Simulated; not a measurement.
Simulated powder pattern, Cu Kα, λ = 1.54184 Å (kinematic, ideal powder, no thermal factors, no anomalous dispersion; the 30 strongest lines at most, above 1 %, up to 2θ = 90°):

| 2θ (°) | I/Imax (%) |
|---|---|
| 29.59 | 3.7 |
| 34.29 | 100 |
| 49.28 | 66 |
| 61.41 | 22 |
| 72.26 | 9.8 |
| 82.48 | 27 |

The pattern belongs to a structure relaxed with the unnamed program at the PBE level (PAW).

Question: Which of these materials gives this?
A) SiSn, rock salt
B) GeS, P4/nmm (Ge on 2c, S on 2a)
C) MgS, rock salt
D) FeS2, Pnnm (Fe on 2a, S on 4g)

Answer: C, MgS, rock salt

Question: Give the lattice parameters.

Answer: a = 5.230 Å.

Space group Fm-3m (rock salt). The cell was relaxed with PBE under the symmetry of its start; phonons on a q-mesh show no instability.

Potentials: the later of the program's two PAW sets.
